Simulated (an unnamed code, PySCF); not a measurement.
**Data sheet of CH3Li (SMILES [Li][CH3])**

```tsv
quantity	value	level	conditions
dipole moment	5.57 D	B3LYP/def2-TZVPD, PySCF	[1]
dipole moment	5.94 D	HF/def2-TZVPD, PySCF	[2]
dipole moment	5.65 D	M06-2X/def2-TZVPD, PySCF	[2]
dipole moment	5.40 D	PBE/def2-TZVPD, PySCF	[2]
dipole moment	5.67 D	r2SCAN/def2-TZVPD, PySCF	[1]
highest occupied level	-4.86 eV	B3LYP/def2-TZVPD, PySCF	[1]
highest occupied level	-7.75 eV	HF/def2-TZVPD, PySCF	[2]
highest occupied level	-6.16 eV	M06-2X/def2-TZVPD, PySCF	[2]
highest occupied level	-3.90 eV	PBE/def2-TZVPD, PySCF	[2]
highest occupied level	-4.00 eV	r2SCAN/def2-TZVPD, PySCF	[1]
mean static polarisability	38.8 bohr³	B3LYP/def2-TZVPD, PySCF	[1]
mean static polarisability	30.6 bohr³	HF/def2-TZVPD, PySCF	[2]
mean static polarisability	35.3 bohr³	M06-2X/def2-TZVPD, PySCF	[2]
mean static polarisability	43.3 bohr³	PBE/def2-TZVPD, PySCF	[2]
mean static polarisability	38.4 bohr³	r2SCAN/def2-TZVPD, PySCF	[1]
orbital gap	3.51 eV	B3LYP/def2-TZVPD, PySCF	[1]
orbital gap	7.81 eV	HF/def2-TZVPD, PySCF	[2]
orbital gap	5.14 eV	M06-2X/def2-TZVPD, PySCF	[2]
orbital gap	2.32 eV	PBE/def2-TZVPD, PySCF	[2]
orbital gap	3.47 eV	r2SCAN/def2-TZVPD, PySCF	[1]
atomisation energy	356.2 kcal/mol	CCSD(T)/CBS(def2-TZVPP,def2-QZVPP) + [CCSDT(Q) - CCSD(T)]/def2-QZVPP + [CCSDTQ - CCSDT(Q)]/def2-SVP, the unnamed code	[3]
atomisation energy De	355.7 kcal/mol	CCSD(T)/CBS(def2-TZVPPD,def2-QZVPPD), the unnamed code	[4]
```

[1] gas phase, geometry PBE0-D3(BJ)/def2-TZVPD. [2] gas phase, geometry B3LYP-D3(BJ)/def2-TZVPD. [3] electronic, to ground-state atoms. No spin-orbit coupling. [4] geometry B3LYP-D3(BJ)/def2-TZVP (unnamed code). Frozen core, no spin-orbit coupling.

Read each number with its level of theory.
